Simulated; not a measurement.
A starting guess for GePd:

```yaml
crystal:
  lattice:
    - [3.09043, 0.00000, 0.00000]
    - [0.00000, 3.09043, 0.00000]
    - [0.00000, 0.00000, 3.09043]
  atoms:
    - { symbol: Pd, position: [0.00000, 0.00000, 0.00000] }
    - { symbol: Ge, position: [0.50000, 0.50000, 0.50000] }
```

Question: What pressure does r²SCAN in a plane-wave PAW code find here?

Answer: 8.6 GPa.

Question: Cell and atoms are relaxed under the start's symmetry. What changes?

Answer: The volume grows by 5.4 % and the energy changes by -20 meV/atom; space group Pm-3m. Structure at the end of this first relaxation, on a coarse k-mesh:
```yaml
crystal:
  lattice:
    - [3.14463, 0.00000, 0.00000]
    - [0.00000, 3.14463, 0.00000]
    - [0.00000, 0.00000, 3.14463]
  atoms:
    - { symbol: Pd, position: [0.00000, 0.00000, 0.00000] }
    - { symbol: Ge, position: [0.50000, 0.50000, 0.50000] }
```

The cell is a constructed one: a structure type filled with these elements; neither database checked (COD, Materials Project) lists it. COD files the formula under space group No. 62. Whether it is the stable phase at ambient conditions was not checked. Symmetry was held in the r²SCAN relaxation; its stability against distortions is not shown here. The run is not spin-polarised.

Potentials: the earlier of the program's two PAW sets. The files were generated under PBE; for other functionals the program regenerates the frozen cores, and for LDA and PBEsol the local potential too.
